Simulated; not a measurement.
**As: stiffness from a series of strains**

```yaml
crystal:
  lattice:
    - [1.87975, 1.08527, 3.48577]
    - [-1.87975, 1.08527, 3.48577]
    - [0.00000, -2.17055, 3.48577]
  atoms:
    - { symbol: As, position: [0.22754, 0.22754, 0.22754] }
    - { symbol: As, position: [0.77246, 0.77246, 0.77246] }
```

Atoms are numbered in the order listed.

The structure is an experimental refinement, used without relaxation.

Method: DFT, LDA, all-electron LAPW, scalar-relativistic.

The runs use a Γ-centred 13×13×13 k mesh, Fermi–Dirac smearing of 0.05 eV, basis error target 1 meV/atom, no spin polarisation.

The strain is applied along the Cartesian axes of the cell as listed (the other components stay zero). Fractional coordinates are held (clamped ions).

σ is the change of stress from the unstrained cell, whose pressure is -1.50 GPa (positive in compression); in σ tension is positive, so slopes are stress–strain coefficients at that pressure. In a metal the k mesh adds noise.

Only quantities that a quadratic follows smoothly over the whole series are listed; rougher ones are left out.

```tsv
εzz	σzz (GPa)	σxx (GPa)
-0.0200	-1.69	-1.00
0.0000	0.00	0.00
0.0100	0.77	0.48
0.0200	1.49	0.94
```

Problem. Fit the series and read off the stiffness at zero strain.

Solution. Least-squares fits y = p0 + p1 x + p2 x² to the rows give σzz (GPa): p1 = 79.5, p2 = -250; σxx (GPa): p1 = 48.5, p2 = -77. So C33 = 79 GPa and C13 = 49 GPa, for these axes.

Problem. One run, at εzz = -0.0100, is withheld. Predict its row.

Solution. The fits give -0.82, -0.49; the run gave -0.82, -0.49.

Timing: 5 timed runs behind this (inputs of 2 atoms) took 48 to 67 s of wall time each (median 61 s), on one thread of Arm Neoverse V1 or Intel Xeon 6975P-C (Granite Rapids). Launch command: `dft run input.yaml --threads 1 --pin off --max-ram 3072MiB --backend cpu --events-out ev --progress --plain --runs-dir out`. The hosts were shared, and the program was a development build.
